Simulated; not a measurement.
Relaxed-ion elastic tensor of LaB (rock salt, Fm-3m) in GPa (Voigt order), plane-wave PAW PBEsol; density 5.74 g/cm³, 21.66 Å³ per atom.

```csv
,1,2,3,4,5,6
1,14.2,83.3,83.3,0.0,0.0,0.0
2,83.3,14.2,83.3,0.0,0.0,0.0
3,83.3,83.3,14.2,0.0,0.0,0.0
4,0.0,0.0,0.0,4.8,0.0,0.0
5,0.0,0.0,0.0,0.0,4.8,0.0
6,0.0,0.0,0.0,0.0,0.0,4.8
```

### Question
Is the crystal mechanically stable?

### Answer
No: the smallest eigenvalue of C is -69.2 GPa.

The start of the workflow was typed in or built on a structure type; neither database checked (COD, Materials Project) lists it. Whether it is the stable phase at ambient conditions was not checked. The cell was relaxed with PBEsol under the symmetry of its start. At this level the phase is mechanically unstable. Its formation energy is positive at this level, so the cell may be metastable or incomplete. As this level gives no gap, shear constants depend on the k-mesh and smearing (Fermi–Dirac, 0.1 eV here). On the denser mesh and wider smearing of the elastic run this cell carries a stress of 0.5 GPa. Spin–orbit coupling is left out wherever it is not named.

Potentials: the earlier of the program's two PAW sets. The files were generated under PBE; for other functionals the program regenerates the frozen cores, and for LDA and PBEsol the local potential too.
